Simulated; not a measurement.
Candidates compared on computed values. In a compensated collinear magnet the operation that maps up-spin sites onto down-spin sites decides the bands: a translation or an inversion keeps both spins degenerate everywhere, while a rotation or mirror alone allows splitting without spin–orbit coupling (an altermagnet).

The reference row is MnF2. Splitting is the largest difference between spin-up and spin-down bands on the standard k path, from 1.5 eV below to 1.5 eV above the band edges or Fermi level.

Computed with a plane-wave PAW program. sublattices related by: symmetry analysis of the relaxed cell; splitting, gap: r²SCAN, the compensated collinear order computed, no spin–orbit coupling; volume per atom: r²SCAN, relaxed cell.

Not checked to be the ambient phase: VPO4 (Cmcm, oS24); FeAs (Pnma, oP8); NiSO4 (Cmcm, oS24). Magnetic states: VPO4 (Cmcm, oS24) antiferromagnetic, the lowest of the collinear orders tried; RbMnF3 antiferromagnetic, the lowest of the collinear orders tried; FeAs (Pnma, oP8) antiferromagnetic, the lowest of the collinear orders tried; MnF2 antiferromagnetic, the lowest of the collinear orders tried; NiSO4 (Cmcm, oS24) antiferromagnetic, the lowest of the collinear orders tried. Functionals of the SCAN family are commonly reported to give itinerant 3d magnets too large moments and volumes. No Hubbard U is applied to VPO4 (Cmcm, oS24), RbMnF3, MnF2, NiSO4 (Cmcm, oS24); semilocal functionals delocalise d and f states too much, which shrinks gaps and can make false metals. No gap (0.00) means none at this level, which can close a small real gap. Spin–orbit coupling is left out unless named; no shift is given for RbMnF3.

| crystal | sublattices related by | splitting on the path (meV) | gap (eV) | V (Å³/atom) |
|---|---|---|---|---|
| VPO4 (Cmcm, oS24) | rotation or mirror only | 42 | 1.01 | 10.70 |
| RbMnF3 (cubic perovskite) | translation | 0 | 3.72 | 15.08 |
| FeAs (Pnma, oP8) | inversion | 0 | 0.00 | 14.01 |
| MnF2 (rutile), reference | rotation or mirror only | 195 | 3.00 | 13.01 |
| NiSO4 (Cmcm, oS24) | rotation or mirror only | 145 | 2.74 | 10.63 |

Working rules: ratio = splitting/25.85 meV.

**Question.** Compute splitting over k_BT for VPO4 (Cmcm, oS24), showing the steps.

**Answer.** 
splitting over k_BT: 42/25.85 = 1.6.

**Question.** Put the candidates in order of splitting over k_BT, highest first.

**Answer.** The same steps for every row:

```tsv
crystal	splitting/k_BT at 300 K
VPO4 (Cmcm, oS24)	1.6
RbMnF3 (cubic perovskite)	0.0
FeAs (Pnma, oP8)	0.0
MnF2 (rutile), reference	7.5
NiSO4 (Cmcm, oS24)	5.6
```

In order of splitting over k_BT, highest first: MnF2 (7.5 ± 0.79), NiSO4 (Cmcm, oS24) (5.6 ± 0.61), VPO4 (Cmcm, oS24) (1.6 ± 0.29), RbMnF3 (0.0 ± 0.24) ≈ FeAs (Pnma, oP8) (0.0 ± 0.24). The ± follows from allowances picked for this note (splitting 10 % and 5 meV, 0.15 on the figure itself), carried to first order and added in quadrature; ≈ joins neighbours closer than their two ± added in quadrature. On this figure 0 of 4 candidates do clearly better than the reference.

Altermagnet by symmetry: VPO4 (Cmcm, oS24), MnF2, NiSO4 (Cmcm, oS24). The others are spin-degenerate by symmetry.

The class belongs to the spin order computed, the lowest of at most a few collinear ones; another order changes it. Where several phases of a formula are at hand, those over 0.1 eV/atom above the lowest were not drawn (by r²SCAN where it compared them, else by the largest value; a layered or molecular lowest phase counts only with a dispersion term); other phases could lie lower still. Rows are a sample of compensated magnets, kept where two or more show a splitting; agreement with measurement did not enter. Limits of the draw: moments over 0.3 μB, a splitting over 5 meV where a rotation links the moments and under it elsewhere. As a rule kept out of such tables: 4f compounds, cells found unstable in the tests at hand, cells close to a higher symmetry, and runs set to a pressure or over 12 % in volume from the crystal's fullest run.
